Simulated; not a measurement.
**CmSb in the CsCl-type structure**

Method: PBE, scalar-relativistic; collinear spin; PAW, 420 eV, 10×10×10 k-mesh, Gaussian smearing of 0.05 eV; PAW files: the program's generated set soft_2.

```yaml
crystal:
  lattice:
    - [3.83785, 0.00000, 0.00000]
    - [0.00000, 3.83785, 0.00000]
    - [0.00000, 0.00000, 3.83785]
  atoms:
    - { symbol: Cm, position: [0.00000, 0.00000, 0.00000] }
    - { symbol: Sb, position: [0.50000, 0.50000, 0.50000] }
```

This is a trial structure: such lanthanide and actinide compounds mostly take the rock-salt structure.

The geometry is fixed. Moments are started on Cm in several ways. q is the propagation vector of an order in a doubled cell, in units of this cell's reciprocal vectors; doubled cells take an equivalent mesh or are counted from a ferromagnetic run in the same cell, unless said otherwise. Energies count from the first row, the state in which the cell was relaxed.

The starts:
- ferromagnetic
- no spin polarisation
- antiparallel, q = (0, 0, 1/2)
- antiparallel, q = (0, 1/2, 1/2)
- antiparallel, q = (1/2, 1/2, 1/2)

(1) Which start ends lowest?

Answer:

(1) Lowest: ferromagnetic.

| start | largest typed moment (μB) | ΔE (meV/atom) | gap on the mesh (eV) | P (GPa) | final spin moments (μB) |
| --- | --- | --- | --- | --- | --- |
| ferromagnetic | 7.51 | 0.0 | metal | 0.0 | Cm 6.81; Sb -0.13 |
| no spin polarisation | 0.00 | 2402.6 | metal | -6.7 | none |
| antiparallel, q = (0, 0, 1/2) | 7.00 | 15.5 | metal | 0.0 | Cm 6.83, -6.83 |
| antiparallel, q = (0, 1/2, 1/2) | 7.00 | 19.3 | metal | 0.2 | Cm 6.71, -6.71 |
| antiparallel, q = (1/2, 1/2, 1/2) | 7.00 | 18.6 | metal | 0.2 | Cm 6.76, -6.76 |

The program noted a lower state or an instability beside: antiparallel, q = (0, 0, 1/2); antiparallel, q = (0, 1/2, 1/2); antiparallel, q = (1/2, 1/2, 1/2). The lower rows of the table may be what it saw.

The row without spin polarisation prices the pairing of the open shell's electrons, not a magnetic ordering energy.

Only orders that fit these small cells were tried, so the real crystal's order may be another.

Hund's first rule gives Cm³⁺ with 7 f electrons 7 unpaired spins, a spin moment of 7 μB; the run has 6.81 μB on Cm (atomic spheres) and 7.26 f electrons on orthogonalised orbitals. The moment is close to the ion's, so in this run the shell is localised and nearly fully polarised.

Without a U the 5f levels of Cm lie too near the Fermi level, so their share of the states there, and what hangs on it, is overstated. Spin–orbit coupling is left out. Site moments are of spin, integrated over atomic spheres.

A lower state of the open shells can't be excluded.

Time and hardware: 7 of the runs behind this (inputs of 2 to 4 atoms) took 10 to 85 s of wall time each (median 41 s), on 2 threads (processor not recorded). The program was a development build.
